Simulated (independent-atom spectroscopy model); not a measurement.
Simulated: angle-resolved photoelectron peak ratio of a uniform film on a substrate, with effective attenuation lengths from TPP-2M inelastic mean free paths (nominal band gaps) corrected for elastic scattering by the single-scattering albedo, Dirac-Hartree-Slater cross sections, magic-angle geometry in the dipole approximation. Angles are from the surface normal. Film Fe (7.51 g/cm³) on Si (2.33 g/cm³), photon energy 5414.7 eV, peaks Fe 2s (film) and Si 1s (substrate).

Attenuation lengths: 5.05 nm for the film peak in the film, 4.06 nm for the substrate peak in the film and 6.42 nm in the substrate.

Q: The model is R = R∞·[1 − exp(−d/(L_f cos θ))]/exp(−d/(L_s cos θ)), with L_f and L_s the lengths of the film and substrate peaks in the film, and R∞ = 0.6748 the ratio of the two bulk signals. How thick is the film?

```
emission angle (°)  film/substrate ratio
                 0                  1.16
                10                  1.19
                20                  1.29
                30                  1.50
                40                  1.89
                45                  2.22
                50                  2.71
                55                  3.49
```

A: d = 4.4 nm. At normal emission 1 − exp(−d/L_f) = 0.582 and exp(−d/L_s) = 0.338, which gives R ≈ 1.16.
